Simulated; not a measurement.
**EuAg3 (AuCu3-type structure)**

Computed with an electronic-structure code (plane waves, PAW, 420 eV cutoff): PBE, scalar-relativistic, collinear spin, Γ-centred 8×8×8 mesh, 0.05 eV Gaussian smearing; PAW files: the program's generated set soft_2.

```
CELL_PARAMETERS angstrom
4.51353 0.00000 0.00000
0.00000 4.51353 0.00000
0.00000 0.00000 4.51353
ATOMIC_POSITIONS crystal
Eu 0.00000 0.00000 0.00000
Ag 0.00000 0.50000 0.50000
Ag 0.50000 0.50000 0.00000
Ag 0.50000 0.00000 0.50000
```

The structure was built from a prototype; whether the compound forms in it isn't claimed.

Magnetic state: ferromagnetic, site spin moments Eu 6.77 μB.

The run above is the reference. The same cell was run again with other input settings; several of them aren't fit for production, so the rows show the settings' effect and aren't properties of the material.

```tsv
keys changed	outcome	ΔE (meV/atom)	P (GPa)	gap on the mesh (eV)	cell moment (μB)	largest force component (eV/Å)	SCF iterations	rough core-seconds	new warnings
none (reference)	converged	0.0	0.0	metal	7.09	0.000	–	–	–
hamiltonian.dispersion: "d3bj"; hamiltonian.pseudopotentials: {"kind": "nc"}; hamiltonian.xc: "pbe" → "lda"	refused	–	–	–	–	–	0	0.1	–
scf.occupations.width: 0.05 → null; scf.occupations.method: "gaussian" → "tetrahedron_uncorrected"; hamiltonian.hubbard: {"sites": [{"species": "Eu", "l": "f", "u_eff": 6.0}], "double_counting": "fll"}	converged	–	1.0	metal	7.22	0.000	15	30	band table not solved further; filled band counts differ across k points
hamiltonian.hubbard: {"sites": [{"species": "Ag", "l": "d", "u_eff": 4.0}], "double_counting": "fll"}	converged	–	2.5	metal	7.11	0.000	13	25	filled band counts differ across k points
kpoints.mp_grid.grid: [8, 8, 8] → [4, 4, 4]	converged	19.5	-0.2	metal	7.15	0.000	12	9	–
scf.occupations.method: "gaussian" → "fermi_dirac"; scf.n_extra_bands: 8; scf.convergence.dr2_threshold: 0.0001	converged	0.3	0.0	metal	7.06	0.000	10	19	force scf threshold loose; moment headroom below auto; stress scf threshold loose
scf.mixing.algorithm: "anderson"; scf.mixing.beta: 0.3; scf.algorithm: "density_mixing"	converged	0.0	0.0	metal	7.09	0.000	18	40	–
```

ΔE is the energy with the smearing extrapolated to zero. It is left out where the change alters the Hamiltonian or the spin treatment. The varied runs start from atomic densities (corrected by the program's trained start where that serves), with the default search for lower states unless a row changes it, while the reference went on from a saved state, so a magnet may end in another state whatever the setting.

Task: What happens with these changes: scf.occupations.width: 0.05 → null; scf.occupations.method: "gaussian" → "tetrahedron_uncorrected"?

Result: outcome converged, ΔE (meV/atom) 18.8, P (GPa) 0.1, gap on the mesh (eV) metal, cell moment (μB) 7.05, largest force component (eV/Å) 0.000, SCF iterations 21, rough core-seconds 30, new warnings band table not solved further.

Task: What happens with these changes: kpoints.mp_grid.shift: [0.5, 0.5, 0.5]; scf.n_extra_bands: 1?

Result: outcome refused, SCF iterations 0, rough core-seconds 0.1. Message: inconsistent input (scf.n_extra_bands): n_bands = 38 cannot host the net starting moment |Σ_I m_I| = 7.0000 μB: with N_el = 74 the majority spin channel must hold (N_el + |M|)/2 = 40.5000 electrons at no more than one per band — at least 41 bands (38 bands cap the reachable moment at 2·n_bands − N_el = 2.0000 μB); …

1 further run (cut off, refused for memory, with changed atoms or starts, or in doubt) is left out.

Of the reference: Without a U the 4f levels of Eu lie too near the Fermi level, so their share of the states there, and what hangs on it, is overstated. Spin–orbit coupling, which matters for such heavy elements, is left out. The run wasn't fully tested for a lower electronic state. Site moments are of spin, integrated over atomic spheres. The moments were started parallel, and the real magnetic order may be another.

Hardware used for the timed runs behind this: 2 threads of Arm Neoverse V2. The machines were shared with other jobs. The program was a development build.
